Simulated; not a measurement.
NbGa3Ni12:
```yaml
crystal:
  lattice:
    - [3.57622, 0.00000, 0.00000]
    - [0.00000, 3.57622, 0.00000]
    - [0.00000, 0.00000, 14.13968]
  atoms:
    - { symbol: Nb, position: [0.00000, 0.00000, 0.00000] }
    - { symbol: Ga, position: [0.00000, 0.00000, 0.25500] }
    - { symbol: Ga, position: [0.00000, 0.00000, 0.74500] }
    - { symbol: Ga, position: [0.00000, 0.00000, 0.50000] }
    - { symbol: Ni, position: [0.50000, 0.50000, 0.00000] }
    - { symbol: Ni, position: [0.50000, 0.50000, 0.25289] }
    - { symbol: Ni, position: [0.50000, 0.50000, 0.74711] }
    - { symbol: Ni, position: [0.50000, 0.50000, 0.50000] }
    - { symbol: Ni, position: [0.50000, 0.00000, 0.12868] }
    - { symbol: Ni, position: [0.50000, 0.00000, 0.87132] }
    - { symbol: Ni, position: [0.00000, 0.50000, 0.12868] }
    - { symbol: Ni, position: [0.00000, 0.50000, 0.87132] }
    - { symbol: Ni, position: [0.50000, 0.00000, 0.37678] }
    - { symbol: Ni, position: [0.50000, 0.00000, 0.62322] }
    - { symbol: Ni, position: [0.00000, 0.50000, 0.37678] }
    - { symbol: Ni, position: [0.00000, 0.50000, 0.62322] }
```
The run is spin-polarised; directions of the spins, atom by atom: 0 0 0 0 0 0 0 ↑ 0 0 0 0 ↑ ↑ ↑ ↑. Here 0 stands for a small moment or none: the Ni atoms at z = 0.25289 and 0.74711 also point up, with smaller moments than the atoms marked ↑.

Relaxed with r²SCAN. Special points in fractions of this cell's reciprocal vectors: Γ (0.000, 0.000, 0.000); X (0.000, 0.500, 0.000); M (0.500, 0.500, 0.000); Z (0.000, 0.000, 0.500); R (0.000, 0.500, 0.500); A (0.500, 0.500, 0.500).

List the band energies nearest the Fermi level at these points for r²SCAN in a plane-wave PAW code.

In eV from the Fermi level; about four levels below and three above (degenerate sets whole), none deeper than 8.9 eV; points with the same levels are listed once.

```tsv
k	below	above
Γ ↑	-0.23 -0.23 -0.16 -0.16	0.74 0.74 0.91 0.91
X ↑	-0.78 -0.73 -0.68 -0.23	0.52 0.74 0.80
M ↑	-0.51 -0.45 -0.45 -0.42	0.13 0.13 0.39 0.39
Z ↑	-0.41 -0.41 -0.16 -0.16	0.10 0.53 0.53
R ↑	-0.78 -0.78 -0.73 -0.45 -0.34	0.53 0.60 0.69
A ↑	-0.24 -0.24 -0.09 -0.09	0.44 0.44 1.11 1.11
Γ ↓	-0.41 -0.13 -0.04 -0.04	0.25 0.25 0.41 0.41
X ↓	-0.53 -0.53 -0.28 -0.24	0.38 0.58 1.09
M ↓	-0.44 -0.18 -0.12 -0.12	0.13 0.49 0.49
Z ↓	-0.37 -0.14 -0.04 -0.04	0.01 0.04 0.04
R ↓	-0.66 -0.53 -0.51 -0.47	0.01 0.23 0.63
A ↓	-0.43 -0.14 -0.11 -0.11	0.13 0.43 0.43
```

Space group P4/mmm. The workflow started from a Materials Project entry (that database holds measured and hypothetical structures alike); the Crystallography Open Database copy checked does not list it. With Nb and Ga taken as one species the cell has the higher symmetry Pm-3m, so it may be an ordered model of a mixed-site phase. Its standing as an ambient phase is unchecked. The r²SCAN relaxation kept the symmetry of its start; its stability against distortions is not shown here. Magnetic state: ferromagnetic, the only order run, not a proven ground state. Other orbital occupations within this spin state were not tried. Spin–orbit coupling is left out wherever it is not named.

Potentials: the later of the program's two PAW sets.
